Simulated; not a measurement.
# Property card for two-dimensional Pd

Pd:
```yaml
crystal:
  lattice:
    - [2.62683, 0.00000, 0.00000]
    - [-1.31342, 2.27490, 0.00000]
    - [0.00000, 0.00000, 26.00000]
  atoms:
    - { symbol: Pd, position: [0.00000, 0.00000, 0.50000] }
```
Free-standing layer in the xy plane with vacuum along z and no interaction between images.

Method: PBE (plane waves, PAW). Lattice and atoms are relaxed at this level; other levels are named.

### Structure

| Quantity | Value |
|---|---|
| In-plane lattice | a = 2.627 Å |
| Distance between the outermost nuclei | 0.00 Å |

### Electronic structure

| Quantity | Value |
|---|---|
| Electronic character | metallic |
| Work function | 6.07 eV |
| Gap with spin–orbit coupling | none |

Space group P6/mmm (flat triangular-type). The layer was typed in or built on a layer type; whether it exists free-standing was not checked. It is flat by the symmetry kept. The cell was relaxed with PBE under the symmetry of its start; its stability against distortions is not shown here. The workflow began spin-polarised and lost its moments. The cell computed holds a single atom, so no antiferromagnetic order was within reach. Spin–orbit coupling is left out wherever it is not named.

Potentials: the later of the program's two PAW sets.
